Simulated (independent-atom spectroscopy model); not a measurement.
Calculated thin-foil intensities (RBEB ionisation, xraylib yields and rates) for an ideal detector. Only a fixed set of main lines is modelled (Kα, Kβ; from Sc Lℓ, Lη, Lα, Lβ1-4,6,15, Lγ1-3; from Gd Mα and Mβ, which are rough), and Siegbahn partners within 80 eV are merged at their weighted mean. Lines under 0.5 % are left out. Conditions: 60 keV beam, spectrum up to 20 keV.

Question: Which composition gives this spectrum?

| energy (keV) | relative intensity |
| --- | --- |
| 0.395 | 6.1 |
| 0.401 | 2.2 |
| 0.452 | 14.8 |
| 0.458 | 5.5 |
| 0.525 | 100.0 |
| 0.529 | 2.0 |
| 1.582 | 2.5 |
| 1.649 | 0.92 |
| 1.806 | 62.5 |
| 1.872 | 26.8 |
| 1.943 | 3.7 |
| 4.509 | 55.1 |
| 4.932 | 7.2 |
| 14.142 | 22.8 |
| 15.832 | 3.6 |

In this model the signal per atom, relative to the largest, is 0.881 for the peak at 4.509, 0.534 for the peak at 0.525, 1.00 for the peak at 1.806.

A. SrTiO₃
B. Sr₂TiO₄
C. Sr₄Ti₃O₁₀
D. Sr₃Ti₂O₇

Answer: A. Assignments: 0.395 Ti Lℓ, 0.401 Ti Lη, 0.452 Ti Lα1,2, 0.458 Ti Lβ1, 0.525 O Kα1,2, 0.529 Ti Lβ3,4, 1.582 Sr Lℓ, 1.649 Sr Lη, 1.806 Sr Lα1,2, 1.872 Sr Lβ1, 1.943 Sr Lβ3,4, 4.509 Ti Kα1,2, 4.932 Ti Kβ1,3, 14.142 Sr Kα1,2, 15.832 Sr Kβ1,3. Intensity over signal per atom gives Ti 55.1/0.881 ≈ 62, O 100.0/0.534 ≈ 190, Sr 62.5/1.00 ≈ 62, in the ratio 1 : 3 : 1.
